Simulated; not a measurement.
InSb (rock salt)

```yaml
crystal:
  lattice:
    - [0.00000, 2.98864, 2.98864]
    - [2.98864, 0.00000, 2.98864]
    - [2.98864, 2.98864, 0.00000]
  atoms:
    - { symbol: In, position: [0.00000, 0.00000, 0.00000] }
    - { symbol: Sb, position: [0.50000, 0.50000, 0.50000] }
```

The slice is a {100} plane (indices of the conventional cell) through the point (0.000, 0.000, 0.000) (fractional), spanned by u = [100] and v = [0 1 -1] in vectors of this cell: u (4.23 Å) and v (4.23 Å, at 90° to u). It covers one period; positions are fractions (u, v).

The numbers are results of LDA (plane waves to 420 eV, PAW, scalar-relativistic), not measurements. k mesh 14×14×14. Near the nuclei the fields are pseudised (PAW); where an atom keeps semicore shells as valence, they peak there. InSb was placed on the given prototype; in this space group it isn't among the measured cells at hand, so whether it has been observed is unchecked; the measured ambient cells at hand have space group No. 216. InSb was relaxed with its symmetry unable to fall. Spin-orbit coupling is left out, though Sb is heavy. The relaxation of InSb began in Pnma and ended in this group.

Problem. What is the ELF at the density minimum of the shortest In–Sb line in this plane (2.99 Å)?

Solution. 0.4.

Problem. The ELF has a maximum in the middle third of the In–Sb line. Where, and how high?

Solution. 0.56, 1.6 Å from In.

Problem. Sketch the electrostatic potential energy of an electron, from the cell's mean on this plane as a map.

Solution. 
| v \ u | 0.00 | 0.12 | 0.25 | 0.38 | 0.50 | 0.62 | 0.75 | 0.88 |
|---|---|---|---|---|---|---|---|---|
| 0.88 | x | x | 0.2 | 5.5 | 5.9 | 5.5 | 0.2 | x |
| 0.75 | <-1.0 | 0.1 | 3.1 | <-1.0 | <-1.0 | <-1.0 | 3.1 | 0.1 |
| 0.62 | 6.0 | 5.5 | <-1.0 | x | x | x | <-1.0 | 5.5 |
| 0.50 | 7.4 | 5.9 | <-1.0 | x | x | x | <-1.0 | 5.9 |
| 0.38 | 6.0 | 5.5 | <-1.0 | x | x | x | <-1.0 | 5.5 |
| 0.25 | <-1.0 | 0.1 | 3.1 | <-1.0 | <-1.0 | <-1.0 | 3.1 | 0.1 |
| 0.12 | x | x | 0.2 | 5.5 | 5.9 | 5.5 | 0.2 | x |
| 0.00 | x | x | <-1.0 | 6.0 | 7.4 | 6.0 | <-1.0 | x |

Values: electrostatic potential energy of an electron, from the cell's mean, in eV. Points within 1 Å of a nucleus are blanked (x), as the pseudised field means little there. Values under -1 eV are set to -1. The zero, the cell's mean, hangs on the PAW cores.
